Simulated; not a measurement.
PaPb2 in the AlB2-type structure

Method: PBE, scalar-relativistic; collinear spin; PAW, 420 eV, Γ-centred 8×8×12 mesh, 0.05 eV Gaussian smearing. The datasets are the program's generated set soft_2.

```cif
data_structure
_symmetry_space_group_name_H-M 'P 1'
_symmetry_Int_Tables_number 1
_cell_length_a 5.5727
_cell_length_b 5.5727
_cell_length_c 3.1895
_cell_angle_alpha 90.000
_cell_angle_beta 90.000
_cell_angle_gamma 120.000
_cell_volume 85.78
loop_
_atom_site_label
_atom_site_type_symbol
_atom_site_fract_x
_atom_site_fract_y
_atom_site_fract_z
_atom_site_occupancy
Pa1 Pa 0.00000 0.00000 0.00000 1
Pb1 Pb 0.33333 0.66667 0.50000 1
Pb2 Pb 0.66667 0.33333 0.50000 1
```

The structure was built from a prototype; whether the compound forms in it isn't claimed.

Magnetic state: ferromagnetic, site spin moments Pa 1.05 μB.

The cell above was scaled in volume, and shape and atoms were relaxed at each volume within its symmetry. Energies are counted from the cell above.

| V (Å³/atom) | ΔE (meV/atom) | P from the stress (GPa) |
| --- | --- | --- |
| 27.020 | 18.30 | 3.89 |
| 27.449 | 9.43 | 2.71 |
| 28.021 | 2.27 | 1.28 |
| 28.593 | 0.00 | 0.00 |
| 29.165 | 2.08 | -1.13 |
| 29.737 | 7.96 | -2.12 |
| 30.594 | 22.93 | -3.35 |
| 31.452 | 42.10 | -4.25 |

Problem. Do the energies and the pressures agree? Compare −ΔE/ΔV between neighbouring points (1 meV/Å³ = 0.1602 GPa) with the mean of their pressures.

Solution. 
```tsv
interval (Å³/atom)	−ΔE/ΔV (GPa)	mean P (GPa)
27.02 to 27.45	3.3	3.3
27.45 to 28.02	2.0	2.0
28.02 to 28.59	0.6	0.6
28.59 to 29.16	-0.6	-0.6
29.16 to 29.74	-1.6	-1.6
29.74 to 30.59	-2.8	-2.7
30.59 to 31.45	-3.6	-3.8
```
They differ by 0.22 GPa at most.

Problem. What do the two routes give for V0, B0 and B0′?

Solution. A third-order Birch–Murnaghan fit of the energies: V0 = 28.57 Å³/atom, B0 = 60 GPa, B0′ = 7.2. A polynomial of P in ln V, with B = −dP/d ln V at P = 0: V0 = 28.59 Å³/atom, B0 = 60 GPa, B0′ = 5.1. The two B0′ disagree, so these points don't fix it: a third derivative leans on the end points, and mesh and smearing noise enter it strongly.

The largest spin moment goes from 0.93 to 1.38 μB along the curve.

B0·V0 = 60.5 GPa × 28.57 Å³ = 10.79 eV/atom sets the scale: near the minimum ΔE ≈ ½ B0 V0 x², with x = V/V0 − 1, and a pressure of 0.6 GPa squeezes the volume by about 1 %. At the ends of the curve: x = −5.4 % predicts 15.8 meV/atom and the run gives 18.3; x = +10.1 % predicts 55.0 meV/atom and the run gives 42.1. Compression costs more and expansion less than the parabola says, since the crystal stiffens as it shrinks; B0′ measures that.

The moment grows with the volume: wider spacing narrows the bands, and exchange then polarises them more fully.

The moments change along the equation of state, so B0 holds a magnetic softening and is less sure. These numbers lack spin–orbit coupling. The run wasn't fully tested for a lower electronic state. Site moments are of spin, integrated over atomic spheres. The moments were started parallel, and the real magnetic order may be another. The run is a metal.

Cost: 8 of the runs behind this (inputs of 3 atoms) took 45 to 88 s of wall time each (median 50 s), on 2 threads (processor not recorded). The program was a development build.
